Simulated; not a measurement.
BaClF:
Space group P4/nmm, origin choice 1 (No. 129); a = b = 4.4315 Å, c = 7.3267 Å, α = β = γ = 90.00°

| atom | site | symmetry | x | y | z |
|---|---|---|---|---|---|
| Cl | 2c | 4mm | 0.0000 | 0.5000 | 0.3531 |
| F | 2a | -4m2 | 0.0000 | 0.0000 | 0.0000 |
| Ba | 2c | 4mm | 0.5000 | 0.0000 | 0.2042 |

Relaxed with plane-wave PAW PBE. Indices refer to the conventional cell of P4/nmm, a = b = 4.4315 Å, c = 7.3267 Å, α = β = γ = 90.00°.

**Question.** Simulate the powder diffraction pattern (Ag Kα, λ = 0.560885 Å; lines above 1 %) up to 2θ = 30°.

**Answer.** Simulated powder pattern, Ag Kα, λ = 0.560885 Å (kinematic, ideal powder, no thermal factors, no anomalous dispersion; the 30 strongest lines at most, above 1 %, up to 2θ = 30°):

```
2θ (°)  d (Å)  I/Imax (%)    hkl
------  -----  ----------  -----
4.39    7.327          15  (001)
8.48    3.792         100  (101)
8.78    3.663          25  (002)
10.27   3.134          75  (110)
11.40   2.824          60  (102)
13.53   2.381          66  (112)
14.54   2.216          48  (200)
15.07   2.139          25  (103)
16.74   1.926          15  (113)
16.86   1.913          37  (211)
17.01   1.896          19  (202)
18.52   1.743          31  (212)
19.07   1.693          25  (104)
20.62   1.567          17  (220)
21.00   1.539          19  (213)
22.33   1.448         8.4  (301)
22.45   1.441         8.7  (222)
23.09   1.401          16  (310)
23.62   1.370         7.4  (302)
24.07   1.345          25  (214)
24.39   1.327         8.9  (115)
24.74   1.309          22  (312)
25.64   1.264         5.2  (303)
26.53   1.222          11  (205)
26.68   1.215         6.9  (313)
26.75   1.212         9.7  (321)
27.85   1.165         8.8  (322)
28.23   1.150         7.6  (304)
29.33   1.108         5.6  (400)
29.60   1.098         6.6  (323)
```

The workflow started from an entry of the Crystallography Open Database (COD). Whether it is the stable phase at ambient conditions was not checked. The cell was relaxed with PBE under the symmetry of its start; whether a distortion lowers the energy is not shown. Spin–orbit coupling is left out wherever it is not named.

Potentials: the later of the program's two PAW sets.
